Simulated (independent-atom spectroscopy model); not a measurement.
Calculated for a thin film: kinematic factor at the mean atomic weight, Rutherford cross section in the laboratory frame with L'Ecuyer screening, area = atoms × cross section. Energy loss, isotope splitting and nuclear resonances are left out, resolution is ideal, and atoms about as light as the ion give no peak. Conditions: 2 MeV ⁴He ions, scattering angle 150°.

Q: Which composition gives this spectrum?

```
energy (keV)  relative intensity
         770                 2.5
        1813                43.0
        1829               100.0
```

In this model the signal per atom, relative to the largest, is 0.0125 for the peak at 770, 0.859 for the peak at 1813, 1.00 for the peak at 1829.

A. Eu₂Er₂O₅
B. Eu₂Er₃O₃
C. Eu₂ErO₄
D. EuEr₂O₄

A: D. Assignments: 770 O, 1813 Eu, 1829 Er. Intensity over signal per atom gives O 2.5/0.0125 ≈ 200, Eu 43.0/0.859 ≈ 50, Er 100.0/1.00 ≈ 100, in the ratio 4 : 1 : 2.
